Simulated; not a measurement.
Consider the following.

B2O3:
```yaml
crystal:
  lattice:
    - [4.34806, 0.00000, 0.00000]
    - [-2.17403, 3.76553, 0.00000]
    - [0.00000, 0.00000, 8.36914]
  atoms:
    - { symbol: B, position: [0.76774, 0.60150, 0.77479] }
    - { symbol: B, position: [0.39850, 0.16623, 0.10812] }
    - { symbol: B, position: [0.83377, 0.23226, 0.44146] }
    - { symbol: B, position: [0.60150, 0.76774, 0.22521] }
    - { symbol: B, position: [0.16623, 0.39850, 0.89188] }
    - { symbol: B, position: [0.23226, 0.83377, 0.55854] }
    - { symbol: O, position: [0.14690, 0.54905, 0.46028] }
    - { symbol: O, position: [0.45095, 0.59785, 0.79362] }
    - { symbol: O, position: [0.40215, 0.85310, 0.12695] }
    - { symbol: O, position: [0.54905, 0.14690, 0.53972] }
    - { symbol: O, position: [0.59785, 0.45095, 0.20638] }
    - { symbol: O, position: [0.85310, 0.40215, 0.87305] }
    - { symbol: O, position: [0.00000, 0.84080, 0.66667] }
    - { symbol: O, position: [0.15920, 0.15920, 0.00000] }
    - { symbol: O, position: [0.84080, 0.00000, 0.33333] }
```

This is the PBEsol-relaxed structure. Cartesian axes are those of the cell as given.

Problem. All from the unnamed program at the PBEsol level (PAW), unless another level is named. Give the Poisson's ratio.

Solution. 0.11.

Problem. What about the piezoelectric stress constants (proper, relaxed ions, C/m²)?

Solution. e11 = -0.23, e12 = e26 = 0.23, e14 = 0.10, e25 = -0.10.

Problem. Give the zero-point energy.

Solution. 129.4 meV/atom.

Problem. Give the elastic constants (relaxed ions, GPa).

Solution. C11 = 159, C12 = 41.6, C13 = 5.2, C14 = -10.4, C33 = 49.8, C44 = 41.5.

Space group P3_121. The first step of the workflow began from a Materials Project structure, measured or hypothetical; the Crystallography Open Database files this formula in space group No. 152, but the cells were not matched. Whether it is the stable phase at ambient conditions was not checked. Symmetry was held in the PBEsol relaxation; phonons on a q-mesh show no instability.

Potentials: the earlier of the program's two PAW sets. The files were generated under PBE; for other functionals the program regenerates the frozen cores, and for LDA and PBEsol the local potential too.
